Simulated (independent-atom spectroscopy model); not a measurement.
**X-ray reflectivity of GaAs / In / Si**

Simulated: specular X-ray reflectivity by Parratt recursion with Névot-Croce roughness and Henke factors; no beam divergence or background; θ is the grazing angle of incidence, not 2θ. Photon energy 8047.8 eV; layers from the top.

```
layer  density (g/cm³)  thickness (nm)  roughness of its top (nm)
 GaAs             5.07            1.65                       0.12
   In             7.15            45.2                       0.21
   Si             2.33       substrate                       0.51
```

(θ (°), log₁₀ R): (0.070, -0.01), (0.090, -0.02), (0.110, -0.02), (0.130, -0.02), (0.150, -0.03), (0.170, -0.03), (0.190, -0.04), (0.210, -0.05), (0.230, -0.05), (0.250, -0.06), (0.270, -0.08), (0.290, -0.10), (0.310, -0.12), (0.330, -0.17), (0.350, -0.27), (0.370, -0.50), (0.390, -0.71), (0.410, -0.98), (0.430, -0.99), (0.450, -1.31), (0.470, -1.40), (0.490, -1.32), (0.510, -1.63), (0.530, -1.86), (0.550, -1.63), (0.570, -1.73), (0.590, -2.18), (0.610, -2.13), (0.630, -1.91), (0.650, -2.08), (0.670, -2.58), (0.690, -2.42), (0.710, -2.18), (0.730, -2.33), (0.750, -2.87), (0.770, -2.77), (0.790, -2.44), (0.810, -2.52), (0.830, -3.02), (0.850, -3.20), (0.870, -2.74), (0.890, -2.70), (0.910, -3.08), (0.930, -3.67), (0.950, -3.10), (0.970, -2.90), (0.990, -3.12), (1.010, -3.86), (1.030, -3.56), (1.050, -3.15), (1.070, -3.21), (1.090, -3.74), (1.110, -4.20), (1.130, -3.48), (1.150, -3.35), (1.170, -3.65), (1.190, -4.64), (1.210, -3.93), (1.230, -3.56), (1.250, -3.66)

The reflectivity stays below one half from 0.37° on. Away from its ends the grid shows 10 minima deeper than 0.02 in log₁₀ R, and log₁₀ R is -3.7 at 1.25°.
